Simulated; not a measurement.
KI (rock salt, Fm-3m) at seven volumes, r²SCAN in a plane-wave PAW code, scaled uniformly. One row is withheld.

```csv
V (Å³/atom),P (GPa),gap on the k-mesh (eV)
40.571,1.48,4.84
41.908,?,?
43.246,0.41,4.66
44.583,0.00,4.58
45.921,-0.34,4.51
47.258,-0.62,4.44
48.596,-0.86,4.38
```

Q: Fit the shown pressures and predict the withheld one.

A: P = (3/2)B₀(x^(7/2) − x^(5/2))[1 + (3/4)(B′ − 4)(x − 1)] with x = (V₀/V)^(2/3). Least squares on the six rows gives V₀ = 44.588 Å³/atom, B₀ = 12.4 GPa, B′ = 5.00. At V = 41.908, x = 1.0422 and P = 0.90 GPa. The run itself gave 0.90 GPa.

Q: Do the same for the gap.

A: A parabola in y = ln(V/V₀) gives E_g = 4.58 + (-2.5)y + (2)y² eV; at y = -0.0620 the fit, before its coefficients are rounded, gives 4.75 eV. The run gave 4.75 eV.

Symmetry was held in the r²SCAN relaxation; of distortions, only those at the zone centre were tested. Scalar-relativistic: spin–orbit coupling is off unless named, which matters more the heavier the elements.

Potentials: the later of the program's two PAW sets.
